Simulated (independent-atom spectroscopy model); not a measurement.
Calculated by the mixture rule from the Elam, Ravel and Sieber tables (narrow beam). Densities come from database cells, mostly DFT-relaxed, and some compounds are hypothetical. Photon energy 15 keV.

Q: Order these materials by narrow-beam half-value layer (mm), smallest first.
A. KTh₂F₉ (6.055 g/cm³)
B. Th₄Fe₁₃Sn₅ (9.127 g/cm³)
C. ThAsSe (8.751 g/cm³)
D. ThAlPt (11.765 g/cm³)

A: D (0.00591), C (0.0103), B (0.0135), A (0.0258).
